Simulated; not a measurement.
With plane-wave PAW r²SCAN, NbHO$_{3}$ in the orthorhombic phase (Pmm2; Pearson symbol oP5) relaxes to a = 3.817 Å, b = 4.101 Å, c = 4.066 Å. O on 1b has 2 nearest neighbours from 1.93 Å (bent). Its formation energy from the elements is -2.21 eV/atom, with no fitted shifts.

It is gapped at this level: 2.14 eV (indirect). HSE06 on the same cell gives 3.13 eV. Gap from r²SCAN with spin–orbit coupling: 2.14 eV. The electron mass is 0.26, 0.55, 21 mₑ (principal values). The magnetic state found is non-magnetic (starting moments vanished).

The bulk modulus is 101 GPa. Bader charges are Nb +2.88, O -1.23 to -1.11, H +0.61 e.

The start of the workflow was typed in or built on a structure type; neither database checked (COD, Materials Project) lists it. Whether it is the stable phase at ambient conditions was not checked. The r²SCAN relaxation kept the symmetry of its start; whether a distortion lowers the energy is not shown. The workflow began spin-polarised and lost its moments. The cell computed holds one magnetic atom, so no antiferromagnetic order was within reach. The references are the lowest solids computed at this level, not always the standard phases (solids in place of the gases). Scalar-relativistic: spin–orbit coupling is off unless named, which matters more the heavier the elements.

Potentials: the earlier of the program's two PAW sets. The files were generated under PBE; for other functionals the program regenerates the frozen cores, and for LDA and PBEsol the local potential too.
